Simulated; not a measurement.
In PBEsol (plane waves, PAW), C in the cubic phase (Fd-3m; C on 32e) relaxes to a = 7.490 Å.

The Kohn–Sham gap is 2.25 eV (direct). The valence maximum lies at Γ and the conduction minimum at Γ. HSE06 on the same cell gives 3.20 eV.

The bulk modulus is 163 GPa. The relaxed-ion elastic constants in GPa are C11 = 198, C12 = 147, C44 = 69.5. The elastic constants imply a Debye temperature near 790 K. Perturbation theory gives ε∞ = 4.34.

The start of the workflow was typed in or built on a structure type. Its sites differ from those of the usual phase in this space group: another stacking or structure type. Symmetry was held in the PBEsol relaxation; its stability against distortions is not shown here.

Potentials: the later of the program's two PAW sets.
